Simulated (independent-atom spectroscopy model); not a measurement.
Simulated: angle-resolved photoelectron peak ratio of a uniform film on a substrate, with effective attenuation lengths from TPP-2M inelastic mean free paths (nominal band gaps) corrected for elastic scattering by the single-scattering albedo, Dirac-Hartree-Slater cross sections, magic-angle geometry in the dipole approximation. Angles are from the surface normal. Film Si (2.2 g/cm³) on GaAs (5.32 g/cm³), photon energy 5414.7 eV, peaks Si 1s (film) and As 2p3/2 (substrate).

Attenuation lengths: 6.53 nm for the film peak in the film, 7.33 nm for the substrate peak in the film and 6.23 nm in the substrate.

Question: The model is R = R∞·[1 − exp(−d/(L_f cos θ))]/exp(−d/(L_s cos θ)), with L_f and L_s the lengths of the film and substrate peaks in the film, and R∞ = 2.010 the ratio of the two bulk signals. How thick is the film?

| emission angle (°) | film/substrate ratio |
| --- | --- |
| 0 | 0.142 |
| 10 | 0.145 |
| 20 | 0.152 |
| 30 | 0.165 |
| 40 | 0.187 |
| 45 | 0.204 |
| 50 | 0.225 |
| 55 | 0.253 |

Answer: d = 0.45 nm. At normal emission 1 − exp(−d/L_f) = 0.0666 and exp(−d/L_s) = 0.940, which gives R ≈ 0.142.
